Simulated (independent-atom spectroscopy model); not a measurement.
Simulated ion backscattering from a thin film (Rutherford cross sections with L'Ecuyer screening, mean atomic weights, no energy loss or resonances); ideal resolution, and atoms about as light as the ion give no peak. Conditions: 3 MeV ⁷Li ions, scattering angle 170°.

Q: Which composition gives this spectrum?

```
energy (keV)  relative intensity
         463                 9.5
        2066                69.0
        2341                73.4
        2449               100.0
```

In this model the signal per atom, relative to the largest, is 0.0136 for the peak at 463, 0.345 for the peak at 2066, 0.734 for the peak at 2341, 1.00 for the peak at 2449.

A. Ba₂Cd₃As₃O₉
B. Ba₂Cd₃AsO₁₄
C. BaCdAs₂O₇
D. Ba₂Cd₂As₂O₉

A: C. Assignments: 463 O, 2066 As, 2341 Cd, 2449 Ba. Intensity over signal per atom gives O 9.5/0.0136 ≈ 700, As 69.0/0.345 ≈ 200, Cd 73.4/0.734 ≈ 100, Ba 100.0/1.00 ≈ 100, in the ratio 7 : 2 : 1 : 1.
